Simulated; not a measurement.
An input:

Input:
```yaml
crystal:
  lattice:
    - [4.5885822639, 0.0, 0.0]
    - [0.0, 4.5885822639, 0.0]
    - [0.0, 0.0, 3.2660669959]
  atoms:
    - { symbol: Bi, position: [0.0, 0.5, 0.5257882396] }
    - { symbol: Bi, position: [0.5, 0.0, 0.4742117604] }
kpoints:
  mp_grid: { grid: [9, 9, 13] }
  band_path:
    path:
      - [[0.0, 0.0, 0.0], [0.0, 0.5, 0.0], [0.5, 0.5, 0.0], [0.0, 0.0, 0.0], [0.0, 0.0, 0.5], [0.0, 0.5, 0.5], [0.5, 0.5, 0.5], [0.0, 0.0, 0.5]]  # Γ-X-M-Γ-Z-R-A-Z
      - [[0.0, 0.5, 0.0], [0.0, 0.5, 0.5]]  # X-R
      - [[0.5, 0.5, 0.0], [0.5, 0.5, 0.5]]  # M-A
    npoints: 12
hamiltonian:
  xc: r2scan
  pseudopotentials: { kind: paw }
scf:
  n_extra_bands: 8
  convergence: { dr2_threshold: 0.0000000001 }
  occupations: { method: gaussian, width: 0.1 }
checkpoint: { write: metal.run }
output:
  forces: true
  stress: true
  eigenvalues: true
  cutoff_correction: 700 eV
  dos:
    e_range: [-15.0, 12.0]
    de: 0.05
    nscf_kmesh: { grid: [14, 14, 19] }
    projected: { site_lists: { cell: [Bi] } }
```

Task: How many symmetry operations and irreducible k-points will the run report?

Result: 16 operations, 105 of 1053 k-points.

Task: With a cutoff of 500 eV, how many plane waves at Γ?

Result: 1767.

It took roughly 50 core-seconds on shared server cores.

Space group P4/nmm. The workflow started from a Materials Project entry (that database holds measured and hypothetical structures alike); the Crystallography Open Database copy checked does not list it. It is not the phase usual at ambient conditions (space group No. 166). The cell was relaxed with r²SCAN under the symmetry of its start; whether a distortion lowers the energy is not shown. Scalar-relativistic: spin–orbit coupling is off unless named, which matters more the heavier the elements.

Potentials: the later of the program's two PAW sets.

The program is a plane-wave DFT code.
